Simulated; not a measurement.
MgS (rock salt, space group No. 225) under volume change, DFT-HSE06 with PAW potentials, shape and atoms relaxed at each volume.

```json
[
 {"V (Å³/atom)": "15.941", "E − E(relaxed) (meV/atom)": "41.5", "P (GPa)": "9.13", "gap on the k-mesh (eV)": "4.03"},
 {"V (Å³/atom)": "16.466", "E − E(relaxed) (meV/atom)": "17.4", "P (GPa)": "5.61", "gap on the k-mesh (eV)": "3.96"},
 {"V (Å³/atom)": "16.992", "E − E(relaxed) (meV/atom)": "4.1", "P (GPa)": "2.59", "gap on the k-mesh (eV)": "3.89"},
 {"V (Å³/atom)": "17.517", "E − E(relaxed) (meV/atom)": "0.0", "P (GPa)": "-0.01", "gap on the k-mesh (eV)": "3.81"},
 {"V (Å³/atom)": "18.043", "E − E(relaxed) (meV/atom)": "3.8", "P (GPa)": "-2.23", "gap on the k-mesh (eV)": "3.74"},
 {"V (Å³/atom)": "18.568", "E − E(relaxed) (meV/atom)": "14.3", "P (GPa)": "-4.15", "gap on the k-mesh (eV)": "3.67"},
 {"V (Å³/atom)": "19.094", "E − E(relaxed) (meV/atom)": "30.7", "P (GPa)": "-5.80", "gap on the k-mesh (eV)": "3.60"}
]
```

Task: What does a third-order Birch–Murnaghan fit give for V₀, B₀ and B′?

Result: V₀ = 17.52 Å³/atom, B₀ = 80.0 GPa, B′ = 4.0.

Task: How does the gap respond to pressure near equilibrium?

Result: dE_g/d ln V ≈ -2.4 eV, so dE_g/dP = −(dE_g/d ln V)/B₀ ≈ 30 meV/GPa (for the gap sampled on this mesh).

Space group Fm-3m (rock salt). The cell was relaxed with HSE06 under the symmetry of its start.

Potentials: the later of the program's two PAW sets.
